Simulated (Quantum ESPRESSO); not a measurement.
# Cs2ZrF6 (changed cell): field gradients at the nuclei

```
CELL_PARAMETERS angstrom
      6.38815     0.00000     0.00000
     -3.19407     5.53230     0.00000
      0.00000     0.00000     4.96062
ATOMIC_POSITIONS crystal
  Cs 0.66667 0.33333 0.30316
  Cs 0.33333 0.66667 0.69684
  Zr 0.00000 0.00000 0.00000
  F  0.84511 0.15489 0.77029
  F  0.15489 0.84511 0.22971
  F  0.84511 0.69022 0.77029
  F  0.15489 0.30978 0.22971
  F  0.30978 0.15489 0.77029
  F  0.69022 0.84511 0.22971
```
The cell was made here from a computed Materials Project entry: F4 and its equivalents moved by 0.04 Å along (-0.49, 0.28, -0.82), space group kept. The parent is Cs2ZrF6 in P-3m1; whether this form has been observed was not checked. Stability against distortions was not tested. The run has no spin polarisation.

Principal values are ordered |Vxx| ≤ |Vyy| ≤ |Vzz|, η = (Vxx − Vyy)/Vzz, and C_Q = eQVzz/h is given by its size. Cores are frozen. Against all-electron runs on small test molecules, this scheme's |Vzz| missed by −6 to +4 % (−29 % in KF) on F. Cs, Zr had no test against all-electron runs. Spin–orbit coupling is left out, a limit on Cs. The structure is static (0 K, no zero-point motion).

Quadrupole moments taken as inputs (sizes, barn, from the tables of PySCF and pymatgen): ¹³³Cs 0.00343, ⁹¹Zr 0.176.

Problem. What do the calculations give at each independent site (field gradients by a PBE PAW density (pw.x of a modified build of Quantum ESPRESSO, JTH datasets) with the all-electron reconstruction of Petrilli and co-workers, 22.5 Ha, k-mesh 4×4×5 through Γ)?

Solution. 
| site | site symmetry | Vzz (a.u.) | η_Q | ∣C_Q∣ (MHz) |
|---|---|---|---|---|
| Cs (atoms 1, 2) | 3m | -0.159 | 0.00 | 0.13 (¹³³Cs) |
| Zr (atom 3) | -3m | 0.329 | 0.00 | 13.6 (⁹¹Zr) |
| F (atoms 4, 5, 6, 7, 8, 9) | m | 0.293 | 0.28 | – |
